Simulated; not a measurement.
Input and command of a calculation (plane waves; scalar-relativistic PAW potentials unless the input names others):

```yaml
crystal:
  lattice:
    - [0.0, 3.3986978834, 3.3986978834]
    - [3.3986978834, 0.0, 3.3986978834]
    - [3.3986978834, 3.3986978834, 0.0]
  atoms:
    - { symbol: Zr, position: [0.25, 0.25, 0.25] }
    - { symbol: Zr, position: [0.75, 0.75, 0.75] }
    - { symbol: In, position: [0.0, 0.0, 0.0] }
basis:
  ecutwfc: "120 eV"
kpoints:
  mp_grid: { grid: [12, 12, 12] }
hamiltonian:
  xc: pbe
scf:
  occupations: { method: gaussian, width: 0.1 }
  max_iter: 60
output:
  forces: true
  eigenvalues: true
  stress: true
```

```bash
dft run input.yaml --threads 1 --pin off --max-ram 2560MiB --backend cpu --events-out ev --progress --plain --runs-dir out
```

Abridged log:
```
Pseudopotentials: kind: paw
Pseudopotential: Zr, paw, valence charge 12, recommended cutoff 420 eV (normal)
Pseudopotential: In, paw, valence charge 13, recommended cutoff 420 eV (normal)
Functional definition: PBE
Crystal: 3 atoms, lattice volume = 78.518 Å³
Basis set: ecut = 120 eV, 259 PW (Γ), exchange–correlation on 36×36×36 points (8 copies of the dense FFT grid, shifted against one another)
Bands: 23, of which v1, the nominal top of the filled ones, is band 19 counted from 1 (18 counted from 0)
Symmetry: 48 space group operations
Space group: Fm-3m (ITA 225), of the structure as read, at distance tolerance 4.3e-5 Å
k-points: 72 of 1728
Initial density: superposition of atomic densities (neutral atoms: chi_scale 0, normalization atom), corrected by the library's trained network
Initial wavefunctions: pseudopotential atomic-orbital guess
Functional: x = pbe(κ = 0.804, μ = 0.21951497), c = pbe(β = 0.06672455)
SCF iter   1: F=—  HF=-13833.697241 eV  |F-HF|=—  |Δ(HF+E_count)|=         —  Δρ=4.29e-1  dr2=1.06e2  ethr=1.77e-3  ⟨swp⟩=4.3  Hψ=7065  notcnv=0
SCF iter   2: F=—  HF=-13794.313084 eV  |F-HF|=—  |Δ(HF+E_count)|=    3.94e1  Δρ=2.09e-1  dr2=2.21e1  ethr=1.77e-3  ⟨swp⟩=3.2  Hψ=4914  notcnv=0
SCF iter   3: F=—  HF=-13781.832869 eV  |F-HF|=—  |Δ(HF+E_count)|=    1.25e1  Δρ=2.84e-2  dr2=4.63e-1  ethr=1.77e-3  ⟨swp⟩=3.3  Hψ=4895  notcnv=0  defer=2
SCF iter   4: F=—  HF=-13781.651939 eV  |F-HF|=—  |Δ(HF+E_count)|=   1.81e-1  Δρ=3.44e-3  dr2=1.43e-2  ethr=1.25e-3  ⟨swp⟩=2.0  Hψ=3310  notcnv=0  defer=2
SCF iter   5: F=—  HF=-13781.651644 eV  |F-HF|=—  |Δ(HF+E_count)|=   2.95e-4  Δρ=1.01e-3  dr2=2.30e-3  ethr=3.87e-5  ⟨swp⟩=2.0  Hψ=2010  notcnv=0  defer=2
SCF iter   6: F=—  HF=-13781.651072 eV  |F-HF|=—  |Δ(HF+E_count)|=   5.72e-4  Δρ=3.62e-4  dr2=1.94e-4  ethr=6.22e-6  ⟨swp⟩=2.0  Hψ=1974  notcnv=0  defer=2
SCF iter   7: F=—  HF=-13781.651034 eV  |F-HF|=—  |Δ(HF+E_count)|=   3.79e-5  Δρ=7.81e-5  dr2=6.36e-6  ethr=5.24e-7  ⟨swp⟩=2.0  Hψ=2020  notcnv=0  defer=2
SCF iter   8: F=—  HF=-13781.654741 eV  |F-HF|=—  |Δ(HF+E_count)|=   3.71e-3  Δρ=3.80e-5  dr2=1.33e-6  ethr=1.72e-8  ⟨swp⟩=2.1  Hψ=2909  notcnv=0  defer=2
SCF iter   9: F=—  HF=-13781.654741 eV  |F-HF|=—  |Δ(HF+E_count)|=   1.06e-8  Δρ=9.27e-6  dr2=1.57e-7  ethr=3.60e-9  ⟨swp⟩=2.0  Hψ=1986  notcnv=0  defer=2
SCF iter  10: F=-13781.654741 eV  HF=-13781.654741 eV  |F-HF|=1.17e-8  |Δ(HF+E_count)|=   2.90e-8  Δρ=3.71e-6  dr2=1.94e-8  ethr=2.70e-10  ⟨swp⟩=5.2  Hψ=5666  notcnv=0
the search or the solves at the SCF's close seem to have found levels that the self-consistency loop had missed (the run counts 1). By its estimate they hold under 1e-12 electrons; where the run keeps them, the occupations were computed again with them
SCF 1 converged in 10 iterations: F = -13781.654741 eV  dr2 = 1.94e-8
SCF converged after 10 iterations
Free energy (F): -13781.654741 eV
Harris-Foulkes:  -13781.654741 eV  (|F-HF|=1.17e-8)
Internal energy: -13781.633807 eV  (E = F + TS)
E sigma→0 (E₀):  -13781.644274 eV
Entropy (-TS):   -0.020934 eV (-6.978 meV/atom)
Fermi energy:    12.344115 eV
--- Forces (eV/Å), atoms counted from 1 ---
  atom   1  Zr     0.00000000     0.00000000     0.00000000
  atom   2  Zr     0.00000000     0.00000000     0.00000000
  atom   3  In     0.00000000     0.00000000     0.00000000
--- Stress (GPa, compression-positive) ---
       -6.127815       0.000000       0.000000
        0.000000      -6.127815       0.000000
        0.000000       0.000000      -6.127815
  P = ⅓ Tr σ = -6.1278 GPa (-61.278 kbar)
```

Q: What is wrong with this input?

A: The fault is a cutoff far too low (basis.ecutwfc: 420 → "120 eV", the first being the value of the sound run). Setting it back cures it. The log, from which this was withheld above, says: «Warning: basis.ecutwfc = 120 eV is below the records' recommended 420 eV, and the density's cutoff is lower with it unless basis.ecutrho_ratio is high enough to keep the records' density cutoff: compare with a run at a higher cutoff» The run converged all the same, with an energy at zero smearing 61.1 eV/atom above the reference's, pressure -6.13 GPa, largest force 0.000 eV/Å, no gap on the mesh, so convergence alone doesn't show that an input is right. A reference run on usual settings, whose relaxation ended at this geometry, converged, and the end of its own relaxation has pressure 0.00 GPa, largest force 0.000 eV/Å, no gap on the mesh.

The run took 2.5 s on 1 thread of Intel(R) Xeon(R) Platinum 8488C (Sapphire Rapids) (shared host), peak memory 0.34 GiB.